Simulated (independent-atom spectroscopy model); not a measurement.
**X-ray reflectivity of Co / CuO / BaTiO₃ / SiC**

Model calculation of the specular X-ray reflectivity by Parratt recursion with Névot-Croce roughness and Henke factors; no beam divergence or background; θ is the grazing angle of incidence, not 2θ. Photon energy 17479.3 eV; layers from the top.

```
 layer  density (g/cm³)  thickness (nm)  roughness of its top (nm)
    Co             8.62            28.1                        0.8
   CuO             6.29            49.8                        0.4
BaTiO₃             5.25            2.45                       0.82
   SiC             3.21       substrate                       0.68
```

(θ (°), log₁₀ R): (0.060, -0.01), (0.070, -0.01), (0.080, -0.02), (0.090, -0.02), (0.100, -0.02), (0.110, -0.02), (0.120, -0.03), (0.130, -0.03), (0.140, -0.04), (0.150, -0.04), (0.160, -0.05), (0.170, -0.07), (0.180, -0.10), (0.190, -0.23), (0.200, -0.81), (0.210, -0.78), (0.220, -0.85), (0.230, -1.32), (0.240, -1.48), (0.250, -1.51), (0.260, -1.31), (0.270, -1.65), (0.280, -1.82), (0.290, -2.30), (0.300, -1.92), (0.310, -1.96), (0.320, -1.88), (0.330, -2.26), (0.340, -2.49), (0.350, -2.76), (0.360, -2.41), (0.370, -2.36), (0.380, -2.40), (0.390, -2.58), (0.400, -3.02), (0.410, -3.16), (0.420, -3.01), (0.430, -2.78), (0.440, -2.79), (0.450, -2.90), (0.460, -3.25), (0.470, -3.60), (0.480, -3.66), (0.490, -3.28), (0.500, -3.17), (0.510, -3.25), (0.520, -3.34), (0.530, -3.88), (0.540, -4.11), (0.550, -4.05)

The reflectivity stays below one half from 0.2° on. Away from its ends the grid shows 8 minima deeper than 0.02 in log₁₀ R, and log₁₀ R is -4.1 at 0.55°. Above the critical angle this step would barely resolve the fastest fringes.
